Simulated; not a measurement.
TaS₂:
```cif
data_S2Ta
_chemical_formula_sum 'Ta1 S2'
_space_group_name_H-M_alt 'P-3m1'
_space_group_IT_number 164
_space_group_name_Hall '-P 3 2"'
_cell_length_a 3.37010
_cell_length_b 3.37010
_cell_length_c 6.01278
_cell_angle_alpha 90.000
_cell_angle_beta 90.000
_cell_angle_gamma 120.000
loop_
_atom_site_label
_atom_site_type_symbol
_atom_site_symmetry_multiplicity
_atom_site_Wyckoff_symbol
_atom_site_fract_x
_atom_site_fract_y
_atom_site_fract_z
_atom_site_occupancy
Ta1 Ta 1 a 0.00000 0.00000 0.00000 1
S1 S 2 d 0.33333 0.66667 0.25226 1
```

Relaxed at zero pressure with r²SCAN+D4 (plane waves, PAW).

Q: The volume is raised by 3 % and shape and atoms relax at that volume. What pressure results, and how do the axes share the change?

A: -0.8 GPa; a 0.3 %, b 0.3 %, c 2.4 %; the energy rises by 2 meV/atom.

Q: Give the new structure.

A: 
Space group P-3m1 (No. 164); a = b = 3.381 Å, c = 6.154 Å, α = β = 90.00°, γ = 120.00°

```tsv
atom	site	symmetry	x	y	z
Ta	1a	-3m.	0.0000	0.0000	0.0000
S	2d	3m.	0.3333	0.6667	0.2461
```

The phase is kept; no other phase was compared at this pressure.

Symmetry was held in the r²SCAN+D4 relaxation; of distortions, only those at the zone centre were tested. The run is not spin-polarised. Spin–orbit coupling is left out wherever it is not named.

Potentials: the later of the program's two PAW sets.
